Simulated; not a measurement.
Relaxed-ion elastic tensor of Cu3Pt (Cu3Au type, Pm-3m) in GPa (Voigt order), the unnamed program at the PBE level (PAW); density 12.36 g/cm³, 12.96 Å³ per atom.

```tsv
	1	2	3	4	5	6
1	210	147	147	0.0	0.0	0.0
2	147	210	147	0.0	0.0	0.0
3	147	147	210	0.0	0.0	0.0
4	0.0	0.0	0.0	83.2	0.0	0.0
5	0.0	0.0	0.0	0.0	83.2	0.0
6	0.0	0.0	0.0	0.0	0.0	83.2
```

Q: Is the crystal mechanically stable?

A: Yes: the smallest eigenvalue of C is 62.7 GPa.

Q: Work out the Voigt, Reuss and Hill averages.

A: K_V = 168, K_R = 168, K_H = 168; G_V = 62.5, G_R = 50.1, G_H = 56.3 GPa.

Q: Give Young's modulus, Poisson's ratio, Pugh's ratio and the universal anisotropy index.

A: E = 9KG/(3K + G) = 152 GPa; ν = 0.35; K/G = 2.99 (ductile by the Pugh limit of 1.75); A_U = 5G_V/G_R + K_V/K_R − 6 = 1.24.

Q: Estimate the sound speeds and the Debye temperature.

A: v_l = √((K + 4G/3)/ρ) = 4430 m/s, v_t = √(G/ρ) = 2130 m/s, mean 2400 m/s; Θ = (h/k)(3n/4πV)^(1/3) v_m = 304 K.

Q: Give the Zener ratio and Young's modulus along [100], [110] and [111].

A: A = 2C44/(C11 − C12) = 2.65; 1/E = S11 − 2(S11 − S12 − S44/2)Γ with Γ = 0, 1/4, 1/3 gives 88.5, 158, 214 GPa.

Q: Solve the Christoffel equation for the three sound speeds along [100], [110], [111].

A: Eigenvalues of C_ijkl n_j n_l equal ρv². In km/s, slowest first: [100] 2.59, 2.59, 4.12; [110] 1.59, 2.59, 4.60; [111] 1.98, 1.98, 4.75.

The workflow started from a Materials Project entry (that database holds measured and hypothetical structures alike); the Crystallography Open Database files this formula in space group No. 221, but the cells were not matched. Whether it is the stable phase at ambient conditions was not checked. The PBE relaxation kept the symmetry of its start; of distortions, only those at the zone centre were tested. No spin polarisation was allowed. As this level gives no gap, shear constants depend on the k-mesh and smearing (Fermi–Dirac, 0.1 eV here). Scalar-relativistic: spin–orbit coupling is off unless named, which matters more the heavier the elements.

Potentials: the later of the program's two PAW sets.
